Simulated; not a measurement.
## NbP (NbAs type, space group I4_1md): energy against volume

NbP (NbAs type, space group I4_1md)

```
CELL_PARAMETERS angstrom
     -1.67354     1.67354     5.71338
      1.67354    -1.67354     5.71338
      1.67354     1.67354    -5.71338
ATOMIC_POSITIONS crystal
  Nb 0.99928 0.99928 0.00000
  Nb 0.74928 0.24928 0.50000
  P  0.41672 0.41672 0.00000
  P  0.16672 0.66672 0.50000
```

E(V) scan at fixed shape, V₀ the volume above. The atoms relax within the cell's symmetry.

These are PBE (plane waves to 420 eV, PAW, scalar-relativistic) values and carry that method's errors. k mesh 19×19×19 (Γ-centred), Fermi-Dirac smearing 0.05 eV. Energies are smeared free energies. Compression counts positive. With the shape held, the modulus is that of even scaling; a crystal free to change shape is softer. At this level the bands of NbP touch or barely overlap. NbP is run without spin polarisation. NbP was placed on the NbAs prototype, which is its known crystal structure. NbP was relaxed with its symmetry unable to fall. The zero of ΔE is the relaxed starting cell.

```
V/V₀   ΔE (kJ/mol of atoms)  P (GPa)
-----  --------------------  -------
0.940                   3.7     13.4
0.950                   2.5     10.9
0.960                   1.6      8.5
0.970                   0.9      6.2
0.980                   0.4      4.0
0.990                   0.1      1.9
1.000                   0.0      0.0
1.010                   0.1     -1.9
1.020                   0.4     -3.6
1.030                   0.8     -5.3
1.040                   1.4     -6.8
1.050                   2.1     -8.3
1.060                   3.0     -9.7
```

Summary:

Pressure at the smallest volume: 13.4 GPa
Energy cost of the largest compression: 38 meV/atom
Energy cost of the largest expansion: 31 meV/atom
Bulk modulus at fixed cell shape B₀ (third-order Birch-Murnaghan fit): 190 GPa
Pressure derivative B₀′ (fit): 4.3
Equilibrium volume of the fit: 16.00 Å³/atom
Pressure for 5 % compression (fit): 10.9 GPa

(Under strain, the slope of the energy per volume gives the stress and its curvature an elastic modulus.)
